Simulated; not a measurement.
RbCl:
```xyz
2
Lattice="3.8871 0.0000 0.0000 0.0000 3.8871 0.0000 0.0000 0.0000 3.8871" Properties=species:S:1:pos:R:3 pbc="T T T"
Rb     0.0000     0.0000     0.0000
Cl     1.9435     1.9435     1.9435
```

x, y and z are the axes in which the lattice vectors are written.

Q: Give the high-frequency dielectric tensor and the Born effective charge tensors of the independent atoms from DFPT, plane-wave PAW PBEsol.

A: 
ε∞:
```
2.75  0.00  0.00
0.00  2.75  0.00
0.00  0.00  2.75
```
Z* of atom 1 (Rb), rows: field, columns: displacement, in e:
```
1.24  0.00  0.00
0.00  1.24  0.00
0.00  0.00  1.24
```
Z* of atom 2 (Cl), rows: field, columns: displacement, in e:
```
-1.24   0.00   0.00
 0.00  -1.24   0.00
 0.00   0.00  -1.24
```

Static charges for comparison (Bader): Rb1 +0.83, Cl2 -0.83 e. Born charges measure polarisation by displacement and can exceed these by far.

Space group Pm-3m (CsCl type). The first step of the workflow began from a Materials Project structure, measured or hypothetical; the Crystallography Open Database files this formula in space group No. 221, but the cells were not matched. It is not the phase usual at ambient conditions (space group No. 225). The cell was relaxed with PBEsol under the symmetry of its start; its stability against distortions is not shown here. Scalar-relativistic: spin–orbit coupling is off unless named, which matters more the heavier the elements.

Potentials: the later of the program's two PAW sets.
